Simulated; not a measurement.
Input:

FeO:
```yaml
crystal:
  lattice:
    - [0.00000, 2.13201, 2.13201]
    - [2.13201, 0.00000, 2.13201]
    - [2.13201, 2.13201, 0.00000]
  atoms:
    - { symbol: Fe, position: [0.00000, 0.00000, 0.00000] }
    - { symbol: O, position: [0.50000, 0.50000, 0.50000] }
```
The run is spin-polarised, in the one order tried: ferromagnetic.

This is the r²SCAN-relaxed structure.

**Question.** All from plane-wave PAW r²SCAN, unless another level is named. Give the Bader charges.

**Answer.** Fe +1.42, O -1.42 e.

Space group Fm-3m (rock salt). Symmetry was held in the r²SCAN relaxation. Magnetic state: ferromagnetic, the only order run, not a proven ground state. The cell computed holds one magnetic atom, so no antiferromagnetic order was within reach. Textbook magnetic order: antiferromagnetic. Other orbital occupations within this spin state were not tried. No Hubbard U is applied. The charges are those of a metallic state: this run has no gap, whereas real FeO is an insulator.

Potentials: the later of the program's two PAW sets.
